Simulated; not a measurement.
Given:

Relaxed CaTiO3 (cubic perovskite):

```
CELL_PARAMETERS angstrom
      3.88239     0.00000     0.00000
      0.00000     3.88239     0.00000
      0.00000     0.00000     3.88239
ATOMIC_POSITIONS crystal
  Ca 0.00000 0.00000 0.00000
  Ti 0.50000 0.50000 0.50000
  O  0.00000 0.50000 0.50000
  O  0.50000 0.50000 0.00000
  O  0.50000 0.00000 0.50000
```

In this cell atom 5 (O, nearest neighbour Ti at 1.941 Å; its periodic images, 3.9 Å or more away, move with it) is moved by s along Cartesian z, unit vector (0.000, 0.000, 1.000); all other atoms and the cell stay fixed.

These are PBE (plane waves to 420 eV, PAW, scalar-relativistic) values and carry that method's errors. k mesh 7×7×7 (Γ-centred), Fermi-Dirac smearing 0.05 eV. E stands for the smeared free energy. CaTiO3 is run without spin polarisation. CaTiO3 was relaxed with its symmetry unable to fall. The PAW data are the program's earlier set. This is a high-temperature form of CaTiO3. The zero of ΔE is the undisplaced structure.

The scan covers s from -0.390 to 0.390 Å in 11 points.

Problem. Is this a single well or a double well?

Solution. A single well with its minimum at or next to zero displacement.

Problem. Is the energy the same for equal positive and negative displacements?

Solution. Even: the same for both signs. With its periodic images moving along, the atom's site symmetry in this cell is 4/mmm.

Problem. What force acts on the atom along the line at s = -0.390 Å?

Solution. 1.37 eV/Å.

Problem. What is the force constant k = d²E/ds² of this move at s = 0?

Solution. 2.70 eV/Å².

(For displaced atoms, the force is minus the slope of the energy, and its curvature is a force constant, which sets phonon frequencies.)
